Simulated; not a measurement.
SrIn₂Br₂, settings compared

Input:

```yaml
crystal:
  lattice:
    - [2.195923, 3.80345, 0.0]
    - [-2.195923, 3.80345, 0.0]
    - [0.0, 0.0, 19.105527]
  atoms:
    - { symbol: Sr, position: [0.0, 0.0, 0.5] }
    - { symbol: Sr, position: [0.0, 0.0, 0.0] }
    - { symbol: In, position: [0.6667, 0.6666, 0.32753] }
    - { symbol: In, position: [0.3334, 0.3333, 0.82753] }
    - { symbol: In, position: [0.6667, 0.6666, 0.17247] }
    - { symbol: In, position: [0.3333, 0.3333, 0.67247] }
    - { symbol: Br, position: [0.3333, 0.3334, 0.39116] }
    - { symbol: Br, position: [0.6666, 0.6667, 0.89116] }
    - { symbol: Br, position: [0.3333, 0.3334, 0.10884] }
    - { symbol: Br, position: [0.6667, 0.6667, 0.60884] }
  symmetry: { tolerance: 0.0003 }
kpoints:
  mp_grid: { grid: [5, 5, 1], shift: [0, 0, 0] }
magnetization:
  spin_polarized: false
scf:
  occupations: { method: fermi_dirac }
hamiltonian:
  pseudopotentials: { kind: paw }
  xc: pbe
basis:
  ecutwfc: 420
output:
  forces: true
  stress: true
  eigenvalues: true
  write_density: true
  write_potential: true
  elf: true
  volumetric_format: npy
```

Run with:

```bash
dft run input.yaml --threads 1 --pin off --max-ram 2560MiB --backend cpu --events-out ev --progress --plain --runs-dir out
```

Origin of the cell: a known structure type with other elements, at an estimated volume, so it need not be a known compound.

The smearing width isn't typed, so it takes its default of 0.1 eV.

Output of this run (shortened):

```
Warning: the atoms were moved onto the symmetric positions of the space group found under crystal.symmetry.tolerance 3.0e-4 (fractional; no operation is sought that the atoms, as they stand i […]
Pseudopotentials: kind: paw
Pseudopotential: Sr, paw, valence charge 10, recommended cutoff 420 eV (normal), Sr.paw
Pseudopotential: In, paw, valence charge 13, recommended cutoff 420 eV (normal), In.paw
Pseudopotential: Br, paw, valence charge 7, recommended cutoff 420 eV (normal), Br.paw
Functional definition: PBE
  exchange = pbe_x(kappa = kappa, mu = beta*pi^2/3)
  correlation = pbe_c(beta = beta)
Crystal: 10 atoms, lattice volume = 319.142 Å³
Basis set: ecut = 420 eV, 6309 PW (Γ), exchange–correlation on 60×60×256 points (8 copies of the dense FFT grid, shifted against one another)
Bands: 60, of which v1, the nominal top of the filled ones, is band 50 counted from 1 (49 counted from 0)
Symmetry: 24 space group operations
[… 8 lines left out …]
Initial density: superposition of atomic densities (neutral atoms: chi_scale 0, normalization atom), corrected by the library's trained network
Functional: x = pbe(κ = 0.804, μ = 0.219515), c = pbe(β = 0.066725)
SCF iter   1: F=—  HF=-40615.680525 eV  Δρ=2.59e-3  dr2=7.66e-2
SCF iter   2: F=—  HF=-40615.678010 eV  Δρ=1.44e-3  dr2=1.68e-2
SCF iter   3: F=—  HF=-40615.676103 eV  Δρ=4.97e-4  dr2=3.58e-3
SCF iter   4: F=—  HF=-40615.675806 eV  Δρ=1.79e-4  dr2=4.37e-4
SCF iter   5: F=—  HF=-40615.675813 eV  Δρ=4.53e-5  dr2=1.49e-5
SCF iter   6: F=—  HF=-40615.676221 eV  Δρ=2.05e-5  dr2=6.44e-6
SCF iter   7: F=—  HF=-40615.676222 eV  Δρ=1.07e-5  dr2=3.37e-6
SCF iter   8: F=—  HF=-40615.676222 eV  Δρ=5.20e-6  dr2=1.10e-6
SCF iter   9: F=—  HF=-40615.676222 eV  Δρ=1.87e-6  dr2=1.01e-7
SCF iter  10: F=-40615.676222 eV  HF=-40615.676222 eV  Δρ=5.33e-7  dr2=1.00e-9
SCF 1 converged in 10 iterations: F = -40615.676222 eV  dr2 = 1.00e-9
SCF converged after 10 iterations
Free energy (F): -40615.676222 eV
Harris-Foulkes:  -40615.676222 eV  (|F-HF|=1.46e-11)
Internal energy: -40615.496645 eV  (E = F + TS)
E sigma→0 (E₀):  -40615.586433 eV
Entropy (-TS):   -0.179578 eV (-17.958 meV/atom)
Fermi energy:    8.008968 eV
--- Per-component energies (eV) ---
  E_band       = -503.386147
  E_kinetic    = 1994.956686
  E_local      = -7715.908920  (includes V_loc(G=0)·N_el)
  E_nonlocal   = 2151.172042
  E_hartree    = 2760.093516
  E_xc         = -2272.619179
  E_vxc        = -1142.991182  (∫ρ·V_xc dr)
  E_paw        = -30977.325853  (= ΣΔE_a)
  E_vpaw       = -1310.802394  (= ΣTr[D̂ρ^β])
  E_aug_tail   = 0.000103  (compensation charges beyond the density's cutoff)
  E_ewald      = -6555.865040
  E_smearing   = -0.179578  (= −TS)
  Σ components = -40615.676222   (vs F -40615.676222, Δ=0.00e0)
--- Forces (eV/Å), atoms counted from 1 ---
  atom   1  Sr     0.000000     0.000000     0.000000
  atom   2  Sr     0.000000     0.000000     0.000000
  atom   3  In     0.000000     0.000000    -0.999512
[… 2 lines left out …]
  atom   6  In    -0.000000    -0.000000     0.999512
  atom   7  Br     0.000000    -0.000000     1.766271
  atom   8  Br     0.000000     0.000000     1.766271
  atom   9  Br    -0.000000    -0.000000    -1.766271
  atom  10  Br     0.000000     0.000000    -1.766271
  max |Σ_I F_I| component: 2.22e-16 eV/Å
--- Stress (GPa, compression-positive) ---
        9.529810      -0.000000       0.000000
       -0.000000       9.529810       0.000000
        0.000000       0.000000       3.888117
  P = ⅓ Tr σ = 7.6492 GPa (76.492 kbar)
```

The same input was run again with these changes:

1. `scf.occupations.method` fermi_dirac → tetrahedron_uncorrected; `kpoints.mp_grid.grid` [5, 5, 1] → [8, 8, 1]
2. `magnetization` { spin_polarized: false } → { spin_polarized: true } (starts: flip); `scf.lower_state_search` default → "off"; typed moments: none
3. `scf.eigensolver.kind` default → davidson; `scf.initial_density.chi_scale` default → 0.3; `scf.lower_state_search` default → "off"
4. `magnetization` { spin_polarized: false } → { spin_polarized: true, spin_orbit: true }; `hamiltonian.pseudopotentials` { kind: paw } → { kind: nc }; `scf.max_iter` default → 100; typed moments: none

```
 run            end  SCF iterations  P (GPa)  max force component (eV/Å)  moment (μB)  ΔE(σ→0) (meV/atom)
base      converged              10     7.65                       1.766            –                   0
   1      converged               9     7.60                       1.749            –               -1.82
   2      converged              13     7.65                       1.766         0.00                0.00
   3      converged              12     7.65                       1.766            –                0.00
   4  input refused               0        –                           –            –                   –
```

Energies are compared only where functional, datasets, charge and starting cell are the same.

Caveats of the base run: the k mesh is coarse if the cell is a metal.

Run 2: spin is on but no moment was typed.

Time of the base run: 8.4 s of wall time on 1 CPU thread(s) of a shared host, from the program's own first density.
